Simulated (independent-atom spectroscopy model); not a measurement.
Calculated: specular X-ray reflectivity by Parratt recursion with Névot-Croce roughness and Henke factors; no beam divergence or background; θ is the grazing angle of incidence, not 2θ. Photon energy 8047.8 eV (λ = 1.5406 Å).

Problem. A film of Co lies on Si (density 2.33 g/cm³, roughness 0.99 nm). What thickness, density and surface roughness give this curve?

```
θ (°)  log₁₀ R
 0.07    -0.02
 0.09    -0.03
 0.11    -0.04
 0.13    -0.05
 0.15    -0.06
 0.17    -0.06
 0.19    -0.07
 0.21    -0.09
 0.23    -0.10
 0.25    -0.11
 0.27    -0.13
 0.29    -0.15
 0.31    -0.17
 0.33    -0.21
 0.35    -0.26
 0.37    -0.34
 0.39    -0.49
 0.41    -0.70
 0.43    -0.89
 0.45    -1.06
 0.47    -1.24
 0.49    -1.31
 0.51    -1.53
 0.53    -1.60
 0.55    -1.64
 0.57    -1.90
 0.59    -1.93
 0.61    -1.91
 0.63    -2.17
 0.65    -2.30
 0.67    -2.17
 0.69    -2.32
 0.71    -2.64
 0.73    -2.51
 0.75    -2.46
 0.77    -2.76
 0.79    -2.96
 0.81    -2.74
 0.83    -2.79
 0.85    -3.17
 0.87    -3.21
 0.89    -2.98
 0.91    -3.11
 0.93    -3.54
 0.95    -3.45
 0.97    -3.24
 0.99    -3.42
 1.01    -3.89
 1.03    -3.70
 1.05    -3.51
 1.07    -3.72
 1.09    -4.21
 1.11    -3.97
 1.13    -3.79
 1.15    -4.01
 1.17    -4.52
 1.19    -4.26
 1.21    -4.06
 1.23    -4.28
 1.25    -4.83
```

Solution. The curve was made with thickness 51.9 nm, density 8.58 g/cm³ and roughness 0.99 nm. In a fit the fringe spacing fixes the thickness, the fringe contrast, and the critical angle where the film's is the higher one, the density, and the decay at high angle the roughness. Three successive clear minima on this grid, from 1.01° to 1.17°, give λ/(2Δsin θ) ≈ 55 nm without a refraction correction.
